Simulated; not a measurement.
One crystal and one scan (energy against volume) at two levels, PBE (plane waves to 420 eV, PAW, scalar-relativistic) and r2SCAN (plane waves to 500 eV, PAW, scalar-relativistic), each from its own relaxed cell and on its own mesh. The cell shown is that of PBE.

Ga₂Pt (fluorite type, space group Fm-3m)

```yaml
crystal:
  lattice:
    - [0.00000, 3.00448, 3.00448]
    - [3.00448, 0.00000, 3.00448]
    - [3.00448, 3.00448, 0.00000]
  atoms:
    - { symbol: Ga, position: [0.75000, 0.75000, 0.75000] }
    - { symbol: Ga, position: [0.25000, 0.25000, 0.25000] }
    - { symbol: Pt, position: [0.00000, 0.00000, 0.00000] }
```

Equation-of-state scan: isotropic scaling of the cell above, V₀ being its volume. Symmetry pins the atoms to their sites.

E stands for the smeared free energy. Ga2Pt is run without spin polarisation. Ga2Pt was relaxed with its symmetry unable to fall. Spin-orbit coupling is left out, though Pt is heavy. This is a high-temperature form of Ga2Pt. Percentages come from the unrounded values. Both scans cover V/V₀ from 0.900 to 1.100.

Results of PBE:

- Lattice constant a (Å): 6.009
- Pressure at the smallest volume (GPa): 15.7
- Energy cost of the largest compression (meV/atom): 79
- Energy cost of the largest expansion (meV/atom): 48
- Bulk modulus B₀ (third-order Birch-Murnaghan fit) (GPa): 107.6
- Pressure derivative B₀′ (fit): 6.4
- Pressure for 5 % compression (fit) (GPa): 6.5

Q: What does r2SCAN give for the same quantities?

A: 
```csv
quantity,r2SCAN,PBE − r2SCAN
Lattice constant a (Å),5.935,+0.074 (+1.2 %)
Pressure at the smallest volume (GPa),18.4,-2.7 (-15 %)
Energy cost of the largest compression (meV/atom),90,-11 (-13 %)
Energy cost of the largest expansion (meV/atom),60,-12 (-20 %)
Bulk modulus B₀ (third-order Birch-Murnaghan fit) (GPa),133.8,-26.2 (-20 %)
Pressure derivative B₀′ (fit),5.2,+1.2 (+24 %)
Pressure for 5 % compression (fit) (GPa),7.8,-1.3 (-17 %)
```

PBE gives the higher value for: lattice constant a; pressure derivative B₀′. PBE gives the lower value for: pressure at the smallest volume; energy cost of the largest compression; energy cost of the largest expansion; bulk modulus B₀; pressure for 5 % compression.

(Under strain, the slope of the energy per volume gives the stress and its curvature an elastic modulus.)
